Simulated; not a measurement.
## Bi₂Se₃: ²⁰⁹Bi NMR of the central transition

Cell: a computed structure from the Materials Project (it need not be an observed phase), ions relaxed with PBE at fixed cell.

```
Bi Se
1.0
     2.09568    1.20994    9.97623
    -2.09568    1.20994    9.97623
     0.00000   -2.41989    9.97623
Bi Se
2 3
Direct
  0.39818 0.39818 0.39818
  0.60182 0.60182 0.60182
  0.00000 0.00000 0.00000
  0.21632 0.21632 0.21632
  0.78368 0.78368 0.78368
```

Atoms are numbered from 1 in the order listed; like atoms form one site, named after its first atom.

The numbers come from a DFT calculation (LDA, plane waves and PAW, scalar-relativistic, 420 eV cutoff, Γ-centred 8×8×8 k-points, Fermi–Dirac smearing 0.02 eV).

²⁰⁹Bi has I = 9/2 and Q = -516.0 mb (Pyykkö 2018); at 9.4 T its Larmor frequency is ν₀ = 65.4 MHz (from the bare nuclear moment; shielding lowers the observed one by a per cent or two). Only the quadrupole interaction is simulated: positions count from each site's isotropic chemical shift, and J coupling is left out, as are shift anisotropy and dipolar coupling, which fast spinning averages.

Simulated pattern of one Bi site (fast magic-angle spinning, Gaussian broadening 0.04 kHz):

```tsv
offset (kHz)	height
-0.9121	0
-0.8761	4
-0.8401	6
-0.8041	6
-0.7681	6
-0.7322	7
-0.6962	7
-0.6602	7
-0.6242	7
-0.5882	14
-0.5522	71
-0.5162	76
-0.4802	54
-0.4442	47
-0.4083	44
-0.3723	43
-0.3363	43
-0.3003	45
-0.2643	48
-0.2283	53
-0.1923	65
-0.1563	100
-0.1204	79
-0.0844	5
```

(1) Which |C_Q| and η does the pattern imply?

Results:

(1) The pattern spans 0.756 kHz before broadening and its centre of gravity is at -0.353 kHz, which fixes P_Q; the places of the horns and steps fix η. That gives P_Q = 4.08 MHz, |C_Q| = 4.08 MHz and η = 0.00. The sign of C_Q can't be read from the pattern.

An axis of threefold or higher order runs through Bi, so V_zz lies along it and η is zero.

Spin–orbit coupling is left out, which by the program's warning shifts gradients at and beside heavy atoms such as Bi by some per cent, and by up to a factor of two. Newer work puts Q(²⁰⁹Bi) near −420 mb, which would lower these couplings by about a fifth. With a gap of 0.3 eV on this mesh, small gradients can still move by 0.1 × 10²¹ V/m² or more as the k-mesh gets denser.

Hardware: 4 threads of Intel Xeon 6975P-C (Granite Rapids) (x86_64; 44 cores open to the job, memory cap 10.0 GiB, no GPU), a shared host with a load of 0.4 a core. Wall time 4.7 s, CPU time 16 s, peak memory 0.79 GiB.
